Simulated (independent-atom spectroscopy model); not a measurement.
# Angle-resolved photoemission from 0.41 nm ZrO₂ on Si

Calculated: angle-resolved photoelectron peak ratio of a uniform film on a substrate, with effective attenuation lengths from TPP-2M inelastic mean free paths (nominal band gaps) corrected for elastic scattering by the single-scattering albedo, Dirac-Hartree-Slater cross sections, magic-angle geometry in the dipole approximation. Angles are from the surface normal. Film ZrO₂ (5.36 g/cm³) on Si (2.33 g/cm³), photon energy 1253.6 eV, peaks O 1s (film) and Si 2s (substrate).

Attenuation lengths: 1.27 nm for the film peak in the film, 1.81 nm for the substrate peak in the film and 2.33 nm in the substrate.

The ratio is R = R∞·[1 − exp(−d/(L_f cos θ))]/exp(−d/(L_s cos θ)), with L_f and L_s the first two lengths and R∞ = 1.894 the ratio of the bulk signals, which holds the third.

```tsv
emission angle (°)	film/substrate ratio
0	0.654
10	0.665
20	0.700
30	0.764
40	0.874
45	0.955
50	1.06
55	1.21
```
